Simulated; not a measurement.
HgI2 in space group P4_2/nmc (No. 137; Hg on 2b, I on 4d), the unnamed program at the LDA level (PAW). The conduction-band minimum lies at Γ, with 1 equivalent valley. Second derivatives d²E/dk² of the lowest band at one valley (eV·Å²), along Cartesian directions:

```json
[
 {"direction": "[100]", "d²E/dk²": "62.07"},
 {"direction": "[010]", "d²E/dk²": "62.07"},
 {"direction": "[001]", "d²E/dk²": "36.70"},
 {"direction": "[110]", "d²E/dk²": "62.12"},
 {"direction": "[101]", "d²E/dk²": "49.39"},
 {"direction": "[011]", "d²E/dk²": "49.39"}
]
```

Find the principal effective masses, the density-of-states mass and the conductivity mass.

Off-diagonal terms follow from H_xy = H[110] − (H_xx + H_yy)/2, and m*/mₑ = 7.620 eV·Å² over each eigenvalue: 0.12, 0.12, 0.21. One valley's DOS mass (m₁m₂m₃)^(1/3) = 0.15, conductivity mass 3/(Σ 1/mᵢ) = 0.14 mₑ.

What effective density of states Nc follows at 300 K for parabolic valleys?

Nc = 2.509e19 × 1 × (0.15)^(3/2) ≈ 1.5e18 cm⁻³.

The first step of the workflow began from a Materials Project structure, measured or hypothetical; the Crystallography Open Database files this formula in space group No. 137, but the cells were not matched. Whether it is the stable phase at ambient conditions was not checked. The cell was relaxed with LDA under the symmetry of its start; of distortions, only those at the zone centre were tested. A crystal of weakly bound layers computed without a dispersion correction: the cell and the soft elastic constants depend strongly on that. Spin–orbit coupling is left out wherever it is not named.

Potentials: the later of the program's two PAW sets.

Edges and masses are those of Kohn–Sham bands, whose gap is no quasiparticle gap.
